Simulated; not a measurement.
**RaF₂, relaxed from a CaCl2-type start to space group P4_2/mnm (read at 0.02 Å)**

Computed with an electronic-structure code (plane waves, PAW, 600 eV cutoff): PBE, scalar-relativistic, no spin polarisation, 4×4×6 k-mesh, Gaussian smearing of 0.05 eV. The datasets are the program's generated set soft_2.

```xyz
6
Lattice="6.1000 0.0000 0.0000 0.0000 6.1143 0.0000 0.0000 0.0000 4.3194" Properties=species:S:1:pos:R:3 pbc="T T T"
Ra    0.0000    0.0000    0.0000
Ra    3.0500    3.0572    2.1597
F     1.9030    1.9042    0.0000
F     4.9529    1.1530    2.1597
F     1.1470    4.9614    2.1597
F     4.1970    4.2101    0.0000
```

This is a trial structure; measured cells of the compound in the Crystallography Open Database are in space group Fm-3m.

At this volume the pressure is -0.08 GPa.

The cell has space group Pnnm (read at 0.01 Å). In it the stress is -0.17, -0.18, 0.12, 0.00, 0.00, 0.00 GPa, so the shape isn't fully relaxed, and the largest force component 0.007 eV/Å. Each change below starts from this cell, without further relaxation. Stress is in GPa, positive in compression, in the order xx, yy, zz, yz, xz, xy; energies are counted from the cell above.

Question: What happens when atom 1 (Ra) is moved by 0.12 Å along x?

Answer: The energy changes by 34.9 meV per cell, and the force on it along the shift is -0.582 eV/Å (−F/u = 4.85 eV/Å²). Stress: -0.18, -0.02, 0.22, 0.00, 0.00, 0.09. The gap on the mesh goes from 5.32 eV to 5.30 eV.
```tsv
atom	Fx (eV/Å)	Fy	Fz
Ra1	-0.582	-0.053	0.000
Ra2	0.257	0.000	0.000
F3	0.077	0.103	0.000
F4	0.093	-0.037	0.000
F5	0.117	-0.074	0.000
F6	0.037	0.061	0.000
```

Question: One atom was moved along a Cartesian axis, and these forces appeared. Which atom, and about how far?
| atom | Fx (eV/Å) | Fy | Fz |
| --- | --- | --- | --- |
| Ra1 | 0.080 | 0.107 | 0.000 |
| Ra2 | 0.099 | 0.043 | 0.000 |
| F3 | 0.100 | 0.074 | 0.000 |
| F4 | -0.062 | 0.030 | 0.000 |
| F5 | 0.091 | -0.030 | 0.000 |
| F6 | -0.308 | -0.224 | 0.000 |

Answer: Atom 6 (F) is moved by 0.12 Å along x; the energy changes by 17.7 meV per cell.

Question: What stress follows from an engineering strain of -2 % in xy, atoms carried along?

Answer: -0.15, -0.15, 0.13, 0.00, 0.00, 0.66 GPa; the energy changes by 6.6 meV per cell. The gap on the mesh goes from 5.32 eV to 5.30 eV.
```tsv
atom	Fx (eV/Å)	Fy	Fz
Ra1	0.000	0.000	0.000
Ra2	0.000	0.000	0.000
F3	0.017	0.016	0.000
F4	-0.024	0.024	0.000
F5	0.024	-0.024	0.000
F6	-0.017	-0.016	0.000
```
The change of the stress over the strain gives a clamped-atom stiffness of about 33 GPa for this component.
In a harmonic crystal the energy would rise by V(½Cε² − σ₀ε), with σ₀ the stress of the unstrained cell, = 6.6 meV, which matches.

Question: A single strain component, atoms carried along, gave the stress -1.10, -1.24, -0.70, 0.00, 0.00, 0.00. Which component, and about how large?

Answer: An engineering strain of 3 % in yy; the energy changes by 21.6 meV per cell.

Question: All atoms and the cell are disturbed at random:
```xyz
6
Lattice="6.1796 -0.0396 -0.0621 -0.0397 6.1040 0.0084 -0.0439 0.0059 4.3433" Properties=species:S:1:pos:R:3 pbc="T T T"
Ra   -0.0322    0.0300    0.0086
Ra    3.0833    3.0394    2.1581
F     1.9149    1.8673   -0.0429
F     4.9888    1.0811    2.1322
F     1.0748    4.9720    2.1580
F     4.2542    4.1799   -0.0334
```
Give the energy change, the stress and the forces.

Answer: 35.2 meV per cell; stress -0.69, -0.64, -0.51, -0.15, 0.38, 0.49 GPa. The gap on the mesh goes from 5.32 eV to 5.26 eV.
```tsv
atom	Fx (eV/Å)	Fy	Fz
Ra1	0.202	-0.097	-0.004
Ra2	-0.197	0.035	-0.075
F3	0.138	0.137	0.034
F4	-0.177	0.188	-0.075
F5	0.136	-0.136	0.079
F6	-0.103	-0.127	0.041
```

Question: All atoms and the cell are disturbed at random:
```
CELL_PARAMETERS angstrom
6.16407 -0.00009 0.05105
-0.00009 6.11621 -0.00239
0.03615 -0.00169 4.24816
ATOMIC_POSITIONS crystal
Ra 0.99373 0.01515 0.01222
Ra 0.51429 0.51177 0.50282
F 0.31876 0.31329 0.02096
F 0.80425 0.18209 0.49161
F 0.19227 0.79888 0.48480
F 0.67670 0.67882 0.98759
```
Give the energy change, the stress and the forces.

Answer: 169.1 meV per cell; stress 0.03, 0.12, 2.44, 0.58, -0.04, -0.17 GPa. The gap on the mesh goes from 5.32 eV to 5.25 eV.
| atom | Fx (eV/Å) | Fy | Fz |
| --- | --- | --- | --- |
| Ra1 | 0.448 | -0.384 | -0.378 |
| Ra2 | -0.572 | -0.319 | -0.125 |
| F3 | -0.185 | -0.182 | -0.163 |
| F4 | -0.025 | 0.045 | 0.299 |
| F5 | -0.291 | 0.278 | 0.094 |
| F6 | 0.625 | 0.562 | 0.273 |

Semilocal functionals underestimate band gaps, commonly by a third or more. No spin–orbit coupling, a notable omission for heavy elements.

Time and hardware: 7 timed runs behind this (PBE single point; inputs of 6 atoms) took 19 s to 1.7 min of wall time each (median 27 s), on 4 threads (processor not recorded). The program was a development build.
